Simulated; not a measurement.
# Two states of LaNiO₂

```
Ni O La
1.0
     2.82331    4.53306    0.00000
     2.82331   -4.53306    0.00000
     0.00000    0.00000   -4.66117
Ni O La
2 4 2
Direct
  0.00000 0.00000 0.00000
  0.00000 0.00000 0.50000
  0.33300 0.16700 0.75000
  0.66700 0.83300 0.25000
  0.16700 0.33300 0.25000
  0.83300 0.66700 0.75000
  0.34400 0.65600 0.75000
  0.65600 0.34400 0.25000
```

Method: r2SCAN, with U_eff = 2.83 eV on Ni d, U_eff = 3.67 eV on O p (all-electron-ortho-atomic projectors); PAW, plane waves to 500 eV, 4×4×5 Γ-centred mesh, fermi-dirac occupations (width 0.0105 eV), atoms fixed.

State A: Ni1 up, Ni2 up (collinear spin). State B: Ni1 up, Ni2 down (collinear spin).

Task: Which state is lower, and how do they differ?

Result: State A is lower by 16.7 meV an atom at zero smearing.

```
state  free energy (meV/atom)  largest moment in a small sphere (μB)  net moment (μB/cell)           gap on mesh (eV)  pressure (GPa)  largest force (eV/Å)
    A                     0.0                                   1.24                  2.23                      metal            -6.2                  1.53
    B                    16.7                                   1.06                  0.00  0.06 (under the smearing)            -6.1                  1.59
```

Origin: a known structure type with other elements, at an estimated volume, so it need not be a known compound. Caveats: another magnetic order, which this cell may not hold, can open a gap; the k mesh is coarse if the cell is a metal; atoms or cell far from equilibrium.

Time and hardware: of two timed runs behind this (inputs of 8 atoms), the shorter needed 81 s of wall time and the longer 90 s, on one thread (processor not recorded). The program was a development build.
